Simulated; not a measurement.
CaGaSi:
Space group P-6m2 (No. 187); a = b = 4.1498 Å, c = 4.3640 Å, α = β = 90.00°, γ = 120.00°

```tsv
atom	site	symmetry	x	y	z
Ca	1e	-6m2	0.6667	0.3333	0.0000
Ga	1b	-6m2	0.0000	0.0000	0.5000
Si	1d	-6m2	0.3333	0.6667	0.5000
```

Relaxed at zero pressure with PBE (plane waves, PAW).

### Question
The volume is lowered by 6 % and shape and atoms relax at that volume. What pressure results, and how do the axes share the change?

### Answer
3.7 GPa; a -1.3 %, b -1.3 %, c -3.6 %; the energy rises by 14 meV/atom.

### Question
Give the new structure.

### Answer

Space group P-6m2 (No. 187); a = b = 4.097 Å, c = 4.209 Å, α = β = 90.00°, γ = 120.00°

| atom | site | symmetry | x | y | z |
|---|---|---|---|---|---|
| Ca | 1e | -6m2 | 0.6667 | 0.3333 | 0.0000 |
| Ga | 1b | -6m2 | 0.0000 | 0.0000 | 0.5000 |
| Si | 1d | -6m2 | 0.3333 | 0.6667 | 0.5000 |

The phase is kept; no other phase was compared at this pressure.

The workflow started from a Materials Project entry (that database holds measured and hypothetical structures alike); the Crystallography Open Database copy checked does not list it. With Ga and Si taken as one species the cell has the higher symmetry P6/mmm, so it may be an ordered model of a mixed-site phase. Its standing as an ambient phase is unchecked. The PBE relaxation kept the symmetry of its start; of distortions, only those at the zone centre were tested, and some modes there are weakly imaginary.

Potentials: the later of the program's two PAW sets.
